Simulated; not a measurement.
Relaxed-ion elastic tensor of CoPt₃ (Cu3Au type, space group No. 221) in GPa (Voigt order), DFT-PBEsol with PAW potentials; density 19.02 g/cm³, 14.06 Å³ per atom.

|  | 1 | 2 | 3 | 4 | 5 | 6 |
|---|---|---|---|---|---|---|
| 1 | 370 | 212 | 212 | 0.0 | 0.0 | 0.0 |
| 2 | 212 | 370 | 212 | 0.0 | 0.0 | 0.0 |
| 3 | 212 | 212 | 370 | 0.0 | 0.0 | 0.0 |
| 4 | 0.0 | 0.0 | 0.0 | 134 | 0.0 | 0.0 |
| 5 | 0.0 | 0.0 | 0.0 | 0.0 | 134 | 0.0 |
| 6 | 0.0 | 0.0 | 0.0 | 0.0 | 0.0 | 134 |

Task: Is the crystal mechanically stable?

Result: Yes: the smallest eigenvalue of C is 134 GPa.

Task: Work out the Voigt, Reuss and Hill averages.

Result: K_V = 265, K_R = 265, K_H = 265; G_V = 112, G_R = 105, G_H = 108 GPa.

Task: Give Young's modulus, Poisson's ratio, Pugh's ratio and the universal anisotropy index.

Result: E = 9KG/(3K + G) = 286 GPa; ν = 0.32; K/G = 2.44 (ductile by the Pugh limit of 1.75); A_U = 5G_V/G_R + K_V/K_R − 6 = 0.35.

Task: Estimate the sound speeds and the Debye temperature.

Result: v_l = √((K + 4G/3)/ρ) = 4640 m/s, v_t = √(G/ρ) = 2390 m/s, mean 2670 m/s; Θ = (h/k)(3n/4πV)^(1/3) v_m = 330 K.

Task: Give the Zener ratio and Young's modulus along [100], [110] and [111].

Result: A = 2C44/(C11 − C12) = 1.70; 1/E = S11 − 2(S11 − S12 − S44/2)Γ with Γ = 0, 1/4, 1/3 gives 215, 299, 344 GPa.

Space group Pm-3m (Cu3Au type). The PBEsol relaxation kept the symmetry of its start. The final state is ferromagnetic, chosen from 4 collinear starts compared on coarse meshes (ties went to the first, and starts can fall back to one state), not a proven ground state. As this level gives no gap, shear constants depend on the k-mesh and smearing (Fermi–Dirac, 0.1 eV here). Scalar-relativistic: spin–orbit coupling is off unless named, which matters more the heavier the elements.

Potentials: the later of the program's two PAW sets.
